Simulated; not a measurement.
Li3P:
Space group P6₃/mmc (No. 194); a = b = 4.2284 Å, c = 7.5571 Å, α = β = 90.00°, γ = 120.00°

```json
[
 {"atom": "Li", "site": "2b", "symmetry": "-6m2", "x": "0.0000", "y": "0.0000", "z": "0.2500"},
 {"atom": "Li", "site": "4f", "symmetry": "3m.", "x": "0.6667", "y": "0.3333", "z": "0.0843"},
 {"atom": "P", "site": "2c", "symmetry": "-6m2", "x": "0.3333", "y": "0.6667", "z": "0.2500"}
]
```

Relaxed at zero pressure with the unnamed program at the r²SCAN level (PAW).

Question: The volume is lowered by 3 % and shape and atoms relax at that volume. What pressure results, and how do the axes share the change?

Answer: 1.3 GPa; a -1.0 %, b -1.0 %, c -1.1 %; the energy rises by 2 meV/atom.

Question: Give the new structure.

Answer: 
Space group P6₃/mmc (No. 194); a = b = 4.188 Å, c = 7.474 Å, α = β = 90.00°, γ = 120.00°

```tsv
atom	site	symmetry	x	y	z
Li	2b	-6m2	0.0000	0.0000	0.2500
Li	4f	3m.	0.6667	0.3333	0.0846
P	2c	-6m2	0.3333	0.6667	0.2500
```

The phase is kept; no other phase was compared at this pressure.

Space group P6_3/mmc. The first step of the workflow began from a Materials Project structure, measured or hypothetical; the Crystallography Open Database files this formula in space group No. 194, but the cells were not matched. Whether it is the stable phase at ambient conditions was not checked. Symmetry was held in the r²SCAN relaxation; whether a distortion lowers the energy is not shown.

Potentials: the later of the program's two PAW sets.
